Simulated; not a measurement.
# antiCdI2-structured Cm₂C

Level of theory: DFT, PBE, scalar-relativistic, collinear spin; plane waves to 420 eV with PAW datasets, 12×12×6 k-mesh, Gaussian smearing of 0.05 eV; PAW files: the program's generated set soft_2.

```cif
data_structure
_symmetry_space_group_name_H-M 'P 1'
_symmetry_Int_Tables_number 1
_cell_length_a 3.5987
_cell_length_b 3.5987
_cell_length_c 6.3439
_cell_angle_alpha 90.000
_cell_angle_beta 90.000
_cell_angle_gamma 120.000
_cell_volume 71.15
loop_
_atom_site_label
_atom_site_type_symbol
_atom_site_fract_x
_atom_site_fract_y
_atom_site_fract_z
_atom_site_occupancy
Cm1 Cm 0.33333 0.66667 0.21874 1
Cm2 Cm 0.66667 0.33333 0.78126 1
C1 C 0.00000 0.00000 0.00000 1
```

This is a trial structure made by placing the elements on a prototype's sites, so it needn't be the stable form.

The geometry is fixed. Moments are started on Cm in several ways. Signs follow the order of those atoms. q is the propagation vector of an order in a doubled cell, in units of this cell's reciprocal vectors; doubled cells take an equivalent mesh or are counted from a ferromagnetic run in the same cell, unless said otherwise. Energies count from the first row, the state in which the cell was relaxed.

The starts:
- ferromagnetic
- no spin polarisation
- antiferromagnetic in the cell, signs +-
- antiparallel, q = (0, 0, 1/2), signs ++--
- antiparallel, q = (0, 1/2, 0), signs ++--

(1) Which start ends lowest?

Answer:

(1) Lowest: antiparallel, q = (0, 1/2, 0), signs ++--.

```csv
start,largest typed moment (μB),ΔE (meV/atom),gap on the mesh (eV),P (GPa),final spin moments (μB)
ferromagnetic,7.13,0.0,metal,0.0,Cm 6.48; C -0.11
no spin polarisation,0.00,3016.1,metal,-14.6,none
"antiferromagnetic in the cell, signs +-",7.00,12.8,metal,-1.3,"Cm 6.37, -6.37"
"antiparallel, q = (0, 0, 1/2), signs ++--",7.00,16.5,metal,-1.1,"Cm 6.40, -6.40"
"antiparallel, q = (0, 1/2, 0), signs ++--",7.00,-7.7,metal,-1.7,"Cm 6.36, -6.36"
```

The program noted a lower state or an instability beside: antiparallel, q = (0, 0, 1/2), signs ++--. The lower rows of the table may be what it saw.

The atoms aren't at rest in: no spin polarisation (forces up to 0.87 eV/Å); antiparallel, q = (0, 1/2, 0), signs ++-- (forces up to 0.09 eV/Å), so relaxing would lower these rows.

The cell was relaxed in the state of the first row, and its shape doesn't suit: antiferromagnetic in the cell, signs +- (uneven stress of 1.3 GPa); antiparallel, q = (0, 0, 1/2), signs ++-- (uneven stress of 1.3 GPa); antiparallel, q = (0, 1/2, 0), signs ++-- (uneven stress of 1.9 GPa).

The row without spin polarisation prices the pairing of the open shell's electrons, not a magnetic ordering energy.

Only orders that fit these small cells were tried, so the real crystal's order may be another.

Without a U the 5f levels of Cm lie too near the Fermi level, so their share of the states there, and what hangs on it, is overstated. Spin–orbit coupling, which matters for such heavy elements, is left out. Site moments are of spin, integrated over atomic spheres.

The state of the open shells isn't shown to be the lowest.

Wall time of the runs, where recorded: PBE single point (5 runs, 3 to 6 atoms), 5.7 to 95 s each; PBE fixed-volume relaxation (3 atoms), 63 s. They ran on 2 threads (processor not recorded). The times give a sense of scale, and aren't a controlled comparison. The program was a development build.
